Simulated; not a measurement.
Values for one crystal, relaxed and computed with DFT-r²SCAN with PAW potentials; other levels are named.

- Volume per atom: 15.93 Å³
- Electronic character: metallic (no gap)
- Pressure derivative B′: 4.1
- Gap with spin–orbit coupling: none (metallic)
- Bulk modulus (Birch–Murnaghan fit): 249 GPa
- Density of states at the Fermi level: 1.4 states/eV per atom (mean over ±0.08 eV)
- Mechanical stability: unstable (C has a negative eigenvalue)

**Question.** Pick the material that matches.
(A) Co, nearly hcp (Mg type)
(B) Zr, P6/mmm (Zr on 1a, Zr on 2d)
(C) Ag, fcc (Cu type)
(D) Mo, P6/mmm (Mo on 1a, Mo on 2d)

**Answer.** D, Mo, P6/mmm (Mo on 1a, Mo on 2d)

The start of the workflow was typed in or built on a structure type; neither database checked (COD, Materials Project) lists it. It is not the phase usual at ambient conditions (space group No. 229). Symmetry was held in the r²SCAN relaxation. The run is not spin-polarised. Spin–orbit coupling is left out wherever it is not named.

Potentials: the earlier of the program's two PAW sets. The files were generated under PBE; for other functionals the program regenerates the frozen cores, and for LDA and PBEsol the local potential too.
